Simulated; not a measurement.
GaN:
```yaml
crystal:
  lattice:
    - [0.00000, 2.22759, 2.22759]
    - [2.22759, 0.00000, 2.22759]
    - [2.22759, 2.22759, 0.00000]
  atoms:
    - { symbol: Ga, position: [0.00000, 0.00000, 0.00000] }
    - { symbol: N, position: [0.25000, 0.25000, 0.25000] }
```

Cartesian axes are those of the cell as given.

Question: Give the high-frequency dielectric tensor and the Born effective charge tensors of the independent atoms from DFPT, plane-wave PAW LDA.

Answer: 
ε∞:
```
5.76  0.00  0.00
0.00  5.76  0.00
0.00  0.00  5.76
```
Z* of atom 1 (Ga), rows: field, columns: displacement, in e:
```
2.63  0.00  0.00
0.00  2.63  0.00
0.00  0.00  2.63
```
Z* of atom 2 (N), rows: field, columns: displacement, in e:
```
-2.63   0.00   0.00
 0.00  -2.63   0.00
 0.00   0.00  -2.63
```

Space group F-43m (zinc blende). The LDA relaxation kept the symmetry of its start. Spin–orbit coupling is left out wherever it is not named.

Potentials: the earlier of the program's two PAW sets. The files were generated under PBE; for other functionals the program regenerates the frozen cores, and for LDA and PBEsol the local potential too.
